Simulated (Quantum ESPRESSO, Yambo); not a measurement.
**SiBr3: DFT and GW levels**

SiBr$_{3}$ is modelled in the monoclinic space group C2/m (No. 12), Pearson symbol mS16. Conventional cell: a = 6.6479 Å, b = 11.4513 Å, c = 7.5034 Å, α = γ = 90.00°, β = 108.04°. Si on 4i has 3 Br at 2.216 Å and 1 Si at 2.337 Å (tetrahedral). Br1 on 4i sees 1 Si at 2.216 Å. Br2 on 8j has 1 Si at 2.217 Å. (Neighbours: up to the widest gap in distance over summed covalent radii, below 1.35, at either atom.)
(The calculation used a cell of 8 atoms; values per cell refer to that cell.)

Cell and atoms were relaxed with PBE+D3(BJ) from Materials Project entry mp-1078181, within its symmetry.

Starting point: PBEsol (pw.x of Quantum ESPRESSO, ONCV potentials, scalar-relativistic). G0W0 in Yambo: 2×2×2 Γ-centred k mesh, 393 bands and a 7 Ry block in the screening, 393 bands in G with the Bruneval-Gonze terminator, plasmon pole fitted at 27.2 eV.

* **PBEsol gap along the band path**: 3.81 eV
* **PBEsol gap between the mesh's edge points ((-0.5, -0.5, -0.5) → (0, 0, -0.5))**: 3.82 eV
* **G0W0 gap between the same points**: 6.09 eV
* **PBEsol smallest direct gap on the mesh (at (0, 0, -0.5))**: 3.82 eV
* **G0W0 direct gap at that point**: 6.10 eV

```json
[
 {"k point": "Γ", "band": "VB", "E PBEsol (eV)": "-0.40", "E QP (eV)": "-1.89", "shift (eV)": "-1.49", "Z": "0.81"},
 {"k point": "Γ", "band": "CB", "E PBEsol (eV)": "4.11", "E QP (eV)": "5.14", "shift (eV)": "1.03", "Z": "0.82"},
 {"k point": "(0, 0, -0.5)", "band": "VB", "E PBEsol (eV)": "-0.01", "E QP (eV)": "-1.34", "shift (eV)": "-1.33", "Z": "0.81"},
 {"k point": "(0, 0, -0.5)", "band": "CB", "E PBEsol (eV)": "3.82", "E QP (eV)": "4.77", "shift (eV)": "0.95", "Z": "0.83"},
 {"k point": "(0, -0.5, 0)", "band": "VB", "E PBEsol (eV)": "-0.20", "E QP (eV)": "-1.56", "shift (eV)": "-1.37", "Z": "0.81"},
 {"k point": "(0, -0.5, 0)", "band": "CB", "E PBEsol (eV)": "4.03", "E QP (eV)": "5.04", "shift (eV)": "1.01", "Z": "0.82"},
 {"k point": "(0, -0.5, -0.5)", "band": "VB", "E PBEsol (eV)": "-0.02", "E QP (eV)": "-1.36", "shift (eV)": "-1.34", "Z": "0.81"},
 {"k point": "(0, -0.5, -0.5)", "band": "CB", "E PBEsol (eV)": "4.12", "E QP (eV)": "4.94", "shift (eV)": "0.82", "Z": "0.83"},
 {"k point": "(-0.5, -0.5, 0)", "band": "VB", "E PBEsol (eV)": "-0.18", "E QP (eV)": "-1.55", "shift (eV)": "-1.37", "Z": "0.81"},
 {"k point": "(-0.5, -0.5, 0)", "band": "CB", "E PBEsol (eV)": "4.14", "E QP (eV)": "5.13", "shift (eV)": "0.99", "Z": "0.82"},
 {"k point": "(-0.5, -0.5, -0.5)", "band": "VB", "E PBEsol (eV)": "0.00", "E QP (eV)": "-1.33", "shift (eV)": "-1.33", "Z": "0.81"},
 {"k point": "(-0.5, -0.5, -0.5)", "band": "CB", "E PBEsol (eV)": "4.09", "E QP (eV)": "5.12", "shift (eV)": "1.03", "Z": "0.82"}
]
```

Energies count from the PBEsol valence-band maximum.

Nearest settings tried, and what they do to the gap: 245 bands in G: +1 meV; 172 bands in W: +1 meV; 3 Ry block (167 vectors against 563): -119 meV. Not varied: mesh. So the settings aren't converged at that level. The k mesh is coarse.

Spin-orbit splittings are left out.
